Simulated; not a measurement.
### Question
Name crystals whose computed values (plane-wave PAW PBE) fall in these windows: G_Hill (GPa) 25 to 28; B₀ by P(V) fit (GPa) 150 to 190; highest Γ mode, no LO–TO term (cm⁻¹) 120 to 160.

### Answer


```json
[
 {"crystal": "HfRh, CsCl type", "G_Hill (GPa)": "26.4", "B₀ by P(V) fit (GPa)": "174", "highest Γ mode, no LO–TO term (cm⁻¹)": "138"}
]
```
Others may fit too.

Standing as an ambient phase not checked: HfRh, CsCl type. The cell was relaxed under the symmetry of its start. Rows with no word on spin ran without spin polarisation. Scalar-relativistic: spin–orbit coupling is off unless named, which matters more the heavier the elements.

Potentials: the later of the program's two PAW sets.
